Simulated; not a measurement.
## Energy landscape near a Sn$_{3}$Bi structure

Computed with an electronic-structure code, DFT PBE, scalar-relativistic, plane waves, PAW.

Plane waves to 420 eV, a k mesh through Γ of 12×12×12 on the computed 4-atom cell and Gaussian smearing (0.10 eV); no spin polarisation.

Reference cell:

```xyz
4
Lattice="-2.3513 2.3513 5.2831 2.3513 -2.3513 5.2831 2.3513 2.3513 -5.2831" Properties=species:S:1:pos:R:3 pbc="T T T"
Sn    0.0000    0.0000    5.2831
Sn    2.3513    0.0000    2.6415
Sn    0.0000    2.3513    2.6415
Bi    0.0000    0.0000    0.0000
```

Each variant moves atoms of this cell by the vectors given, if any (Å), and then applies a symmetric strain (tensor components, Cartesian axes). The reference cell isn't relaxed at this level. Energies are per atom at zero smearing, counted from the lowest variant. Pressure is positive in compression.

1. strain (xx yy zz yz xz xy, %) 0.42 0.42 9.42 0.00 0.00 0.00
2. strain (xx yy zz yz xz xy, %) 1.94 1.94 7.94 0.00 0.00 0.00
3. strain (xx yy zz yz xz xy, %) 0.03 0.03 -5.97 0.00 0.00 0.00
4. strain (xx yy zz yz xz xy, %) -0.24 -0.24 2.76 0.00 0.00 0.00

| result | ΔE (meV/atom) | P (GPa) |
| --- | --- | --- |
| A | 40.5 | -3.43 |
| B | 49.0 | -3.99 |
| C | 0.0 | -0.91 |
| D | 9.1 | 3.27 |

Which variant gave which result?

A is 1, B is 2, C is 4, D is 3. The pressure falls as the cell grows: from the smallest volume to the largest the variants are 3, 4, 1, 2.

Spin–orbit coupling is left out, which can shift energies with elements as heavy as these.

Run times: 4 timed runs behind this (PBE single point; inputs of 4 atoms) needed 64 to 74 s of wall time each, on one thread (processor not recorded). Launch command: `dft run input.yaml --threads 1 --pin off --max-ram 1331MiB --backend cpu --events-out ev --progress --plain --runs-dir out`. The program was a development build.
